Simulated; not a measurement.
**AlB2-type AcZn2**

The computed numbers are results of PBE, scalar-relativistic (no spin polarisation) in a plane-wave PAW code at 600 eV, Γ-centred 10×10×8 mesh, 0.05 eV Gaussian smearing. The datasets are the program's generated set soft_2.

```xyz
3
Lattice="4.7137 0.0000 0.0000 -2.3569 4.0822 0.0000 0.0000 0.0000 3.9472" Properties=species:S:1:pos:R:3 pbc="T T T"
Ac    0.0000    0.0000    0.0000
Zn    0.0000    2.7215    1.9736
Zn    2.3569    1.3607    1.9736
```

The structure was built from a prototype; whether the compound forms in it isn't claimed.

The cell is relaxed to zero pressure at this level.

The cell has space group P6/mmm (read at 0.01 Å). In it the stress is 0.02, 0.02, 0.01, 0.00, 0.00, 0.00 GPa and the largest force component 0.000 eV/Å. Each change below starts from this cell, without further relaxation. Stress is in GPa, positive in compression, in the order xx, yy, zz, yz, xz, xy; energies are counted from the cell above and are free energies with the smearing's entropy, which match forces and stress in a metal.

Question: What happens when atom 3 (Zn) is moved by 0.12 Å along y?

Answer: The energy changes by 22.8 meV per cell, and the force on it along the shift is -0.374 eV/Å (−F/u = 3.12 eV/Å²). Stress: -0.20, 0.62, 0.23, 0.00, 0.00, 0.00.
```
atom  Fx (eV/Å)      Fy     Fz
 Ac1      0.000   0.178  0.000
 Zn2      0.000   0.196  0.000
 Zn3      0.000  -0.374  0.000
```
In a harmonic crystal the energy would rise by −½F·u = ½ × 3.12 × 0.12² eV = 22.4 meV, which matches.

Question: One atom was moved along a Cartesian axis, and these forces appeared. Which atom, and about how far?
```tsv
atom	Fx (eV/Å)	Fy	Fz
Ac1	-0.342	0.000	0.000
Zn2	0.171	-0.009	0.000
Zn3	0.171	0.009	0.000
```

Answer: Atom 1 (Ac) is moved by 0.12 Å along x; the energy changes by 20.4 meV per cell.

Question: What stress follows from an engineering strain of 3 % in yy, atoms carried along?

Answer: -1.01, -2.35, -0.81, 0.00, 0.00, 0.00 GPa; the energy changes by 16.9 meV per cell.
```
atom  Fx (eV/Å)      Fy     Fz
 Ac1      0.000   0.000  0.000
 Zn2      0.000  -0.056  0.000
 Zn3      0.000   0.056  0.000
```
The change of the stress over the strain gives a clamped-atom stiffness of about 79 GPa for this component, a secant value that lies under the elastic constant in tension and over it in compression, by several per cent for each per cent of strain.
In a harmonic crystal the energy would rise by V(½Cε² − σ₀ε), with σ₀ the stress of the unstrained cell, = 16.5 meV, which matches.

Question: What stress follows from an engineering strain of -1 % in xy, atoms carried along?

Answer: 0.03, 0.01, 0.02, 0.00, 0.00, 0.24 GPa; the energy changes by 0.6 meV per cell.
```tsv
atom	Fx (eV/Å)	Fy	Fz
Ac1	0.000	0.000	0.000
Zn2	-0.015	0.000	0.000
Zn3	0.015	0.000	0.000
```
The change of the stress over the strain gives a clamped-atom stiffness of about 24 GPa for this component.

Spin–orbit coupling, which matters for such heavy elements, is left out.

Run times: 5 timed runs behind this (PBE single point; inputs of 3 atoms) needed 42 to 97 s of wall time each (median 66 s), on 2 threads (processor not recorded). Launch command: `dft run input.yaml --threads 2 --pin off --max-ram 2662MiB --backend cpu --events-out ev --progress --plain --runs-dir out`. The program was a development build.
